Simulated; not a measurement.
Ru (dhcp (α-La type)), relaxed with PBE (plane waves, PAW): a = b = 2.709 Å, c = 8.701 Å, α = β = 90.00°, γ = 120.00°.

| Property | Result |
|---|---|
| B₀ by P(V) fit (GPa) | 308 |

Question: The same phase is relaxed and computed with PBEsol in the same code. What are the cell and these values now?

Answer: a = b = 2.6788 Å, c = 8.6075 Å, α = β = 90.00°, γ = 120.00°.

* **B₀ by P(V) fit (GPa)**: 342

Built on a structure type that need not be the filed one of that space group: Ru, dhcp (α-La type). Not the usual ambient phase: Ru, dhcp (α-La type). All cells were relaxed under the symmetry of their starts (and spin orders); stability against distortions was not tested throughout. Named crystals with no word on spin ran without spin polarisation. Scalar-relativistic: spin–orbit coupling is off unless named, which matters more the heavier the elements.

Potentials: the earlier of the program's two PAW sets. The files were generated under PBE; for other functionals the program regenerates the frozen cores, and for LDA and PBEsol the local potential too.

The program is a plane-wave DFT code.
